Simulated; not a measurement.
CuPt in space group R-3m (No. 166; Cu on 3a, Pt on 3b) at seven volumes, r²SCAN in a plane-wave PAW code, shape and atoms relaxed at each. One row is withheld.

```
V (Å³/atom)  P (GPa)
-----------  -------
12.383         26.25
12.791         15.83
13.199          7.18
13.607          0.00
14.015             ?
14.424        -10.86
14.832        -14.90
```

Fit the shown pressures and predict the withheld one.

P = (3/2)B₀(x^(7/2) − x^(5/2))[1 + (3/4)(B′ − 4)(x − 1)] with x = (V₀/V)^(2/3). Least squares on the six rows gives V₀ = 13.608 Å³/atom, B₀ = 217 GPa, B′ = 5.27. At V = 14.015, x = 0.9805 and P = -5.92 GPa. The run itself gave -5.94 GPa.

The workflow started from a Materials Project entry (that database holds measured and hypothetical structures alike); the Crystallography Open Database copy checked does not list it. The structure is L1₁, the known ordered phase of CuPt: Cu and Pt layers alternate along [111] of an fcc lattice, which is somewhat compressed along that axis. At high temperature the alloy disorders to fcc. The cell was relaxed with r²SCAN under the symmetry of its start; of distortions, only those at the zone centre were tested. No spin polarisation was allowed. Scalar-relativistic: spin–orbit coupling is off unless named, which matters more the heavier the elements.

Potentials: the later of the program's two PAW sets.
